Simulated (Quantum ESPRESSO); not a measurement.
Field gradients of MgZnS$_{2}$ from a PBE PAW density (pw.x of a modified build of Quantum ESPRESSO, JTH datasets) with the all-electron reconstruction of Petrilli and co-workers. The input of pw.x:

```
&CONTROL
  calculation = 'scf'
  prefix = 'x'
  pseudo_dir = './pseudo'
  outdir = './out'
  tprnfor = .true.
/
&SYSTEM
  ibrav = 0
  nat = 4
  ntyp = 3
  ecutwfc = 40
  ecutrho = 160
  occupations = 'fixed'
  nbnd = 21
/
&ELECTRONS
  conv_thr = 1e-11
/
ATOMIC_SPECIES
Mg 24.305 Mg.GGA_PBE-JTH.UPF
Zn 65.380 Zn.GGA_PBE-JTH.UPF
S 32.060 S.GGA_PBE-JTH.UPF
CELL_PARAMETERS angstrom
    3.938717200000     0.000000000000     0.000000000000
    0.000000000000     3.938717200000     0.000000000000
    0.000000000000     0.000000000000     5.423378800000
ATOMIC_POSITIONS crystal
Mg     0.500000000000     0.500000000000     0.500000000000
Zn     0.000000000000     0.000000000000     0.000000000000
S      0.000000000000     0.500000000000     0.237498223700
S      0.500000000000     0.000000000000     0.762501776300
K_POINTS automatic
6 6 4 0 0 0
```
The cell was made here from a computed Materials Project entry: strained by -2 % along the unique axis and by +1 % across it, atoms relaxed (PBE without dispersion, pw.x of Quantum ESPRESSO, symmetry kept). The parent is MgZnS2 in P-4m2; whether this form has been observed was not checked. Stability against distortions was not tested.

Vzz is the sum of three terms, each taken along its main axis: the smooth valence density, the ions (nucleus and frozen core) with the augmentation charges of all other spheres, and the all-electron minus smooth density in the atom's own sphere. The split hangs on the datasets.  Cores are frozen. Against all-electron runs on small test molecules, this scheme's |Vzz| missed by +4 % on Zn, −3 % on S.

| site | smooth valence density | ions and other spheres | own sphere | Vzz (a.u.) |
|---|---|---|---|---|
| Zn (atom 2) | 0.039 | -0.039 | … | … |
| S (atoms 3, 4) | 0.003 | 0.036 | … | … |

Q: Complete the blanks.

A: 
- Zn (atom 2), own sphere: 0.133
- Zn (atom 2), Vzz (a.u.): 0.133
- S (atoms 3, 4), own sphere: 0.455
- S (atoms 3, 4), Vzz (a.u.): 0.494
